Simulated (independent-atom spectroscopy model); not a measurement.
Simulated: specular X-ray reflectivity by Parratt recursion with Névot-Croce roughness and Henke factors; no beam divergence or background; θ is the grazing angle of incidence, not 2θ. Photon energy 8047.8 eV (λ = 1.5406 Å).

Q: A film of LiNbO₃ lies on Si (density 2.33 g/cm³, roughness 0.74 nm). What thickness, density and surface roughness give this curve?

(θ (°), log₁₀ R): (0.090, -0.01), (0.130, -0.02), (0.170, -0.02), (0.210, -0.04), (0.250, -0.06), (0.290, -0.19), (0.330, -1.12), (0.370, -1.14), (0.410, -1.33), (0.450, -2.18), (0.490, -1.95), (0.530, -1.89), (0.570, -2.34), (0.610, -2.88), (0.650, -2.49), (0.690, -2.50), (0.730, -2.94), (0.770, -3.37), (0.810, -3.00), (0.850, -2.98), (0.890, -3.35), (0.930, -3.83), (0.970, -3.49), (1.010, -3.40), (1.050, -3.68), (1.090, -4.19), (1.130, -3.98), (1.170, -3.81), (1.210, -3.99), (1.250, -4.47), (1.290, -4.46), (1.330, -4.22), (1.370, -4.30), (1.410, -4.70), (1.450, -4.92), (1.490, -4.65), (1.530, -4.64), (1.570, -4.93), (1.610, -5.29), (1.650, -5.10), (1.690, -5.00), (1.730, -5.19), (1.770, -5.58), (1.810, -5.56), (1.850, -5.40), (1.890, -5.49), (1.930, -5.82), (1.970, -5.99), (2.010, -5.83), (2.050, -5.83)

A: The curve was made with thickness 25.1 nm, density 4.38 g/cm³ and roughness 0.62 nm. In a fit the fringe spacing fixes the thickness, the fringe contrast, and the critical angle where the film's is the higher one, the density, and the decay at high angle the roughness. Three successive clear minima on this grid, from 1.61° to 1.97°, give λ/(2Δsin θ) ≈ 25 nm without a refraction correction.
